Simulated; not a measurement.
PbI2 in space group P6_3mc (No. 186; Pb on 2b, I on 2b, I on 2a) under volume change, plane-wave PAW LDA, shape and atoms relaxed at each volume.

```
V (Å³/atom)  E − E(relaxed) (meV/atom)  P (GPa)  gap on the k-mesh (eV)
-----------  -------------------------  -------  ----------------------
35.727                            21.3     2.19                    1.73
36.905                             8.7     1.29                    1.79
38.083                             2.0     0.56                    1.86
39.260                             0.0     0.00                    1.92
40.438                             1.7    -0.43                    1.99
41.616                             5.8    -0.70                    2.07
42.794                            11.5    -0.86                    2.15
```

What does a third-order Birch–Murnaghan fit give for V₀, B₀ and B′?

V₀ = 39.27 Å³/atom, B₀ = 15.5 GPa, B′ = 9.1.

How does the gap respond to pressure near equilibrium?

dE_g/d ln V ≈ 2.3 eV, so dE_g/dP = −(dE_g/d ln V)/B₀ ≈ -150 meV/GPa (for the gap sampled on this mesh).

The first step of the workflow began from a Materials Project structure, measured or hypothetical; the Crystallography Open Database files this formula in space group No. 186, but the cells were not matched. It is not the phase usual at ambient conditions (space group No. 164). The LDA relaxation kept the symmetry of its start; whether a distortion lowers the energy is not shown. A crystal of weakly bound layers computed without a dispersion correction: the cell and the soft elastic constants depend strongly on that. Scalar-relativistic: spin–orbit coupling is off unless named, which matters more the heavier the elements.

Potentials: the later of the program's two PAW sets.
